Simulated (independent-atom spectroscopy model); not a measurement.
## X-ray reflectivity of Ni / Si

Model calculation of the specular X-ray reflectivity by Parratt recursion with Névot-Croce roughness and Henke factors; no beam divergence or background; θ is the grazing angle of incidence, not 2θ. Photon energy 8047.8 eV; layers from the top.

| layer | density (g/cm³) | thickness (nm) | roughness of its top (nm) |
| --- | --- | --- | --- |
| Ni | 8.8 | 6.13 | 0.3 |
| Si | 2.33 | substrate | 0.71 |

(θ (°), log₁₀ R): (0.100, -0.01), (0.150, -0.01), (0.200, -0.01), (0.250, -0.09), (0.300, -0.19), (0.350, -0.30), (0.400, -0.45), (0.450, -0.62), (0.500, -0.83), (0.550, -1.07), (0.600, -1.35), (0.650, -1.67), (0.700, -2.06), (0.750, -2.53), (0.800, -3.00), (0.850, -3.07), (0.900, -2.87), (0.950, -2.73), (1.000, -2.67), (1.050, -2.67), (1.100, -2.71), (1.150, -2.79), (1.200, -2.91), (1.250, -3.06), (1.300, -3.25), (1.350, -3.46), (1.400, -3.67), (1.450, -3.85), (1.500, -3.94), (1.550, -3.94), (1.600, -3.90), (1.650, -3.87), (1.700, -3.86), (1.750, -3.88), (1.800, -3.92), (1.850, -3.98), (1.900, -4.07), (1.950, -4.17), (2.000, -4.28), (2.050, -4.39), (2.100, -4.49), (2.150, -4.57), (2.200, -4.63), (2.250, -4.66), (2.300, -4.69), (2.350, -4.72), (2.400, -4.75), (2.450, -4.79), (2.500, -4.84), (2.550, -4.89)

The reflectivity stays below one half from 0.35° on. Away from its ends the grid shows 2 minima deeper than 0.02 in log₁₀ R, and log₁₀ R is -4.9 at 2.55°.
